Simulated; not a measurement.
Rh is taken in the cubic space group Fd-3m, origin choice 1 (No. 227), the diamond structure, Pearson symbol cF8. Conventional cell: a = 5.433 Å, b = 5.433 Å, c = 5.433 Å, α = 90.00°, β = 90.00°, γ = 90.00°. Rh on 8a is coordinated by 4 Rh at 2.352 Å (tetrahedral). (Neighbours: up to the widest gap in distance over summed covalent radii, below 1.35, at either atom.)

Question: List the strongest reflections for neutron radiation (λ = 1.5401 Å).

Answer: Simulated powder pattern, neutron, λ = 1.5401 Å (kinematic, ideal powder, no thermal factors, coherent scattering alone; the 30 strongest lines at most, above 1 %, up to 2θ = 90°):

```json
[
 {"2θ (°)": "28.42", "I/Imax (%)": "84", "hkl": "(111)"},
 {"2θ (°)": "47.27", "I/Imax (%)": "100", "hkl": "(220)"},
 {"2θ (°)": "56.08", "I/Imax (%)": "75", "hkl": "(311)"},
 {"2θ (°)": "69.08", "I/Imax (%)": "28", "hkl": "(400)"},
 {"2θ (°)": "76.32", "I/Imax (%)": "49", "hkl": "(331)"},
 {"2θ (°)": "87.96", "I/Imax (%)": "85", "hkl": "(422)"}
]
```

Relaxed structure: PBEsol, not spin-polarised, no dispersion term. The cell is a decorated prototype, which may or may not be a known phase. Worked out with spglib and pymatgen to 0.01 Å.
